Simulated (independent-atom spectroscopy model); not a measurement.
X-ray reflectivity of Ti / Si / Rh / BaTiO₃ / InP

Model calculation of the specular X-ray reflectivity by Parratt recursion with Névot-Croce roughness and Henke factors; no beam divergence or background; θ is the grazing angle of incidence, not 2θ. Photon energy 8047.8 eV; layers from the top.

| layer | density (g/cm³) | thickness (nm) | roughness of its top (nm) |
| --- | --- | --- | --- |
| Ti | 4.51 | 1.65 | 0.55 |
| Si | 2.27 | 18 | 0.11 |
| Rh | 11.6 | 3.83 | 0.19 |
| BaTiO₃ | 5.23 | 20.4 | 0.34 |
| InP | 4.81 | substrate | 0.95 |

(θ (°), log₁₀ R): (0.070, -0.02), (0.090, -0.02), (0.110, -0.03), (0.130, -0.03), (0.150, -0.04), (0.170, -0.05), (0.190, -0.06), (0.210, -0.07), (0.230, -0.10), (0.250, -0.16), (0.270, -0.28), (0.290, -0.27), (0.310, -0.21), (0.330, -0.24), (0.350, -0.31), (0.370, -0.42), (0.390, -0.57), (0.410, -0.73), (0.430, -0.81), (0.450, -0.79), (0.470, -0.75), (0.490, -0.73), (0.510, -0.76), (0.530, -0.84), (0.550, -0.97), (0.570, -1.14), (0.590, -1.31), (0.610, -1.40), (0.630, -1.36), (0.650, -1.30), (0.670, -1.25), (0.690, -1.26), (0.710, -1.31), (0.730, -1.43), (0.750, -1.61), (0.770, -1.84), (0.790, -2.04), (0.810, -2.10), (0.830, -2.01), (0.850, -1.91), (0.870, -1.86), (0.890, -1.86), (0.910, -1.93), (0.930, -2.07), (0.950, -2.30), (0.970, -2.62), (0.990, -3.04), (1.010, -3.25), (1.030, -3.04), (1.050, -2.81)

The reflectivity stays below one half from 0.35° on. Away from its ends the grid shows 5 minima deeper than 0.02 in log₁₀ R, and log₁₀ R is -2.8 at 1.05°.
